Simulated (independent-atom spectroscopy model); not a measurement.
# GdAlGe: neutron scattering length density

Material: GdAlGe, density 6.881 g/cm³ (from a DFT-relaxed cell). Computed from tabulated neutron scattering lengths and cross sections; absorption goes as the wavelength, and magnetic scattering is left out. The compound holds a resonant absorber, so the scattering length and the 1/v rule are uncertain.

Wavelength 1.798 Å.

```
Scattering length density                                : 3.41 × 10⁻⁶ Å⁻²
Absorption coefficient                                   : 802 cm⁻¹
Incoherent coefficient                                   : 2.44 cm⁻¹
N × coherent cross section (no crystal structure)        : 0.633 cm⁻¹
1/e length, absorption and incoherent                    : 0.0124 mm
X-ray scattering length density at Cu Kα (rₑNΣf₁, Henke) : 44.9 × 10⁻⁶ Å⁻²
```
